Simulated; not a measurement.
Geometry optimisation: input, command and trajectory.

```yaml
crystal:
  lattice:
    - [-2.8248034747, 2.8248034747, 2.3513696812]
    - [2.8248034747, -2.8248034747, 2.3513696812]
    - [2.8248034747, 2.8248034747, -2.3513696812]
  atoms:
    - { symbol: Li, position: [0.667, 0.167, 0.834] }
    - { symbol: Li, position: [0.167, 0.333, 0.5] }
    - { symbol: Li, position: [0.333, 0.833, 0.166] }
    - { symbol: Li, position: [0.833, 0.667, 0.5] }
    - { symbol: Cu, position: [0.25, 0.25, 0.0] }
    - { symbol: Cu, position: [0.75, 0.75, 0.0] }
basis:
  ecutwfc: 420
kpoints:
  mp_grid: { grid: [6, 6, 6] }
hamiltonian:
  xc: pbe
scf:
  occupations: { method: gaussian, width: 0.1 }
  lower_state_search: "off"
output:
  forces: true
  stress: true
  eigenvalues: true
relax:
  adjacent_minimum: "off"
  f_tol: 0.04
  max_steps: 70
  cell: { stress_tol: 0.4 }
```

```bash
dft run input.yaml --threads 1 --pin off --max-ram 2560MiB --backend cpu --events-out ev --progress --plain --runs-dir out
```

These are results of DFT PBE, scalar-relativistic, plane waves, PAW, not measurements.

Of 7 frames 6 are shown, positions in Å and forces in eV/Å; the SCF threshold varies from step to step. Steps run on the plane waves of an earlier cell, with a Pulay correction in the pressure. The basis is chosen afresh for the last frame, the zero of the energies, and at times for earlier ones too; energy and pressure step there, also at an unchanged geometry. Here that happened at step 5 (-3 meV/atom, 0.5 GPa); the frames before carry an error of that size.

```xyz
6
Lattice="-2.8248 2.8248 2.3514 2.8248 -2.8248 2.3514 2.8248 2.8248 -2.3514" Properties=species:S:1:pos:R:3:forces:R:3 pbc="T T T" step=1 free_energy_over_end_meV_per_atom=109.31 pressure_GPa=12.40
Li    0.9435    3.7683    0.0000   -0.2068   -0.2068    0.0000
Li    1.8813    0.9435    0.0000    0.2068   -0.2068    0.0000
Li    1.8813   -0.9435    2.3514    0.2068    0.2068    0.0000
Li    0.9435    1.8813    2.3514   -0.2068    0.2068    0.0000
Cu    0.0000    0.0000    1.1757    0.0000    0.0000    0.0000
Cu    0.0000    0.0000    3.5271    0.0000    0.0000    0.0000
6
Lattice="-2.9548 2.9548 2.4031 2.9548 -2.9548 2.4031 2.9548 2.9548 -2.4031" Properties=species:S:1:pos:R:3:forces:R:3 pbc="T T T" step=2 free_energy_over_end_meV_per_atom=31.76 pressure_GPa=5.55
Li    0.9970    3.9518    0.0000   -0.1252   -0.1252    0.0000
Li    1.9579    0.9970    0.0000    0.1252   -0.1252    0.0000
Li    1.9579   -0.9970    2.4031    0.1252    0.1252    0.0000
Li    0.9970    1.9579    2.4031   -0.1252    0.1252    0.0000
Cu    0.0000    0.0000    1.2015    0.0000    0.0000    0.0000
Cu    0.0000    0.0000    3.6046    0.0000    0.0000    0.0000
6
Lattice="-3.0621 3.0621 2.4522 3.0621 -3.0621 2.4522 3.0621 3.0621 -2.4522" Properties=species:S:1:pos:R:3:forces:R:3 pbc="T T T" step=3 free_energy_over_end_meV_per_atom=4.19 pressure_GPa=0.97
Li    1.0058    4.0679    0.0000    0.0215    0.0215    0.0000
Li    2.0562    1.0058    0.0000   -0.0215    0.0215    0.0000
Li    2.0562   -1.0058    2.4522   -0.0215   -0.0215    0.0000
Li    1.0058    2.0562    2.4522    0.0215   -0.0215    0.0000
Cu    0.0000    0.0000    1.2261    0.0000    0.0000    0.0000
Cu    0.0000    0.0000    3.6783    0.0000    0.0000    0.0000
6
Lattice="-3.1007 3.1007 2.4696 3.1007 -3.1007 2.4696 3.1007 3.1007 -2.4696" Properties=species:S:1:pos:R:3:forces:R:3 pbc="T T T" step=4 free_energy_over_end_meV_per_atom=3.31 pressure_GPa=-0.08
Li    1.0489    4.1496    0.0000   -0.0371   -0.0371    0.0000
Li    2.0518    1.0489    0.0000    0.0371   -0.0371    0.0000
Li    2.0518   -1.0489    2.4696    0.0371    0.0371    0.0000
Li    1.0489    2.0518    2.4696   -0.0371    0.0371    0.0000
Cu    0.0000    0.0000    1.2348    0.0000    0.0000    0.0000
Cu    0.0000    0.0000    3.7044    0.0000    0.0000    0.0000
6
Lattice="-3.1007 3.1007 2.4696 3.1007 -3.1007 2.4696 3.1007 3.1007 -2.4696" Properties=species:S:1:pos:R:3:forces:R:3 pbc="T T T" step=5 free_energy_over_end_meV_per_atom=0.48 pressure_GPa=0.38
Li    1.0489    4.1496    0.0000   -0.0370   -0.0370    0.0000
Li    2.0518    1.0489    0.0000    0.0370   -0.0370    0.0000
Li    2.0518   -1.0489    2.4696    0.0370    0.0370    0.0000
Li    1.0489    2.0518    2.4696   -0.0370    0.0370    0.0000
Cu    0.0000    0.0000    1.2348    0.0000    0.0000    0.0000
Cu    0.0000    0.0000    3.7044    0.0000    0.0000    0.0000
6
Lattice="-3.1092 3.1092 2.4726 3.1092 -3.1092 2.4726 3.1092 3.1092 -2.4726" Properties=species:S:1:pos:R:3:forces:R:3 pbc="T T T" step=7 free_energy_over_end_meV_per_atom=0.00 pressure_GPa=0.07
Li    1.0395    4.1487    0.0000   -0.0027   -0.0027    0.0000
Li    2.0696    1.0395    0.0000    0.0027   -0.0027    0.0000
Li    2.0696   -1.0395    2.4726    0.0027    0.0027    0.0000
Li    1.0395    2.0696    2.4726   -0.0027    0.0027    0.0000
Cu    0.0000    0.0000    1.2363    0.0000    0.0000    0.0000
Cu    0.0000    0.0000    3.7088    0.0000    0.0000    0.0000
```

The start puts this composition into another compound's structure type, which needn't suit it. At the end the space group is I4/mcm (tolerance 0.05 Å).

Time: 38 s on 1 thread of Arm Neoverse V1, on a shared host, peak memory 0.4 GiB.

The k mesh is coarse.